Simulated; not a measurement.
**Ru₂C: rattling a relaxed structure**

It was reached by relaxing an invented guess, and it needn't be the stable form of this composition.

These are results of DFT PBE, scalar-relativistic, plane waves, PAW, not measurements. Cutoff 420 eV; k points 12×12×18 on the computed 3-atom cell (Γ-centred); Gaussian smearing, width 0.10 eV; no spin polarisation.

The cell below (3 atoms, space group P6/mmm (No. 191)) is relaxed within its symmetry.

```
CELL_PARAMETERS angstrom
4.07616 0.00000 0.00000
-2.03808 3.53006 0.00000
0.00000 0.00000 2.63672
ATOMIC_POSITIONS crystal
Ru 0.33333 0.66667 0.50000
Ru 0.66667 0.33333 0.50000
C 0.00000 0.00000 0.00000
```

For the test a repeat of it with 6 atoms (edges 2.64, 4.08, 7.06 Å) was strained at random (σ = 1.5 % a component), the atoms were moved at random (σ = 0.15 Å), and all was relaxed again on a coarse 8×6×4 mesh (in the run’s order of axes) with 0.20 eV smearing, with no symmetry imposed.

Question: Does it come back?

Answer: It doesn't return. The energy falls by 1564 meV/atom on that mesh, the volume changes by -9.2 %, and the end has space group Cm (No. 8) at a loose tolerance. Relaxed again on a 14×14×8 mesh with 0.10 eV smearing, the new structure lies 1568 meV/atom below the first (mesh in the axes of the run's cell; the cell below is made exact in the group named). Space group Cm (No. 8), monoclinic, a = 9.942 Å, b = 2.792 Å, c = 6.792 Å, β = 133.1°. Ru on its first site has 3 C at 2.01–2.05 Å, 1 Ru at 2.63 Å and 8 Ru at 2.79–2.89 Å; around Ru on its second site lie 2 C at 2.07 Å, 10 Ru at 2.63–2.80 Å and 2 C at 2.76 Å; around Ru on its third site lie 2 C at 2.09 Å, 10 Ru at 2.71–2.91 Å and 3 C at 2.75–2.79 Å; C on its first site is surrounded by 5 Ru at 2.05–2.09 Å; 2 more sites not described.

```
CELL_PARAMETERS angstrom
4.97411 -1.39606 0.00000
4.97411 1.39606 0.00000
-4.63990 0.00000 4.95955
ATOMIC_POSITIONS crystal
Ru 0.53353 0.53353 0.78091
Ru 0.22982 0.22982 0.26666
Ru 0.72695 0.72695 0.61544
Ru 0.93194 0.93194 0.18884
C 0.05736 0.05736 0.58427
C 0.51969 0.51969 0.06248
```

Wall-clock times, where recorded: PBE single point (6 atoms), 3.6 s; PBE cell relaxation (3 runs, 3 to 6 atoms), 21 s to 6.9 min each. They ran on one thread of AMD EPYC 9R45 (Zen 5). Launch command: `dft run input.yaml --threads 1 --pin off --max-ram 2560MiB --backend cpu --events-out ev --progress --plain --runs-dir out`. Each time covers all that its run computed. The hosts were shared, and the program was a development build.
